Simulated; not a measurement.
CaCl$_{2}$ (rutile, P4_2/mnm), DFT-PBE with PAW potentials. The conduction-band minimum lies at Γ, with 1 equivalent valley. Second derivatives d²E/dk² of the lowest band at one valley (eV·Å²), along Cartesian directions:

```
direction  d²E/dk²
---------  -------
[100]        6.434
[010]        6.434
[001]        11.03
[110]        6.426
[101]        8.737
[011]        8.737
```

Q: Find the principal effective masses, the density-of-states mass and the conductivity mass.

A: Off-diagonal terms follow from H_xy = H[110] − (H_xx + H_yy)/2, and m*/mₑ = 7.620 eV·Å² over each eigenvalue: 0.69, 1.2, 1.2. One valley's DOS mass (m₁m₂m₃)^(1/3) = 0.99, conductivity mass 3/(Σ 1/mᵢ) = 0.96 mₑ.

Q: What effective density of states Nc follows at 300 K for parabolic valleys?

A: Nc = 2.509e19 × 1 × (0.99)^(3/2) ≈ 2.5e19 cm⁻³.

The first step of the workflow began from a Materials Project structure, measured or hypothetical; the Crystallography Open Database copy checked does not list it. COD files the formula under space group No. 58, so this cell is another polymorph or a model. Whether it is the stable phase at ambient conditions was not checked. The PBE relaxation kept the symmetry of its start; its stability against distortions is not shown here.

Potentials: the later of the program's two PAW sets.

Edges and masses are those of Kohn–Sham bands, whose gap is no quasiparticle gap.
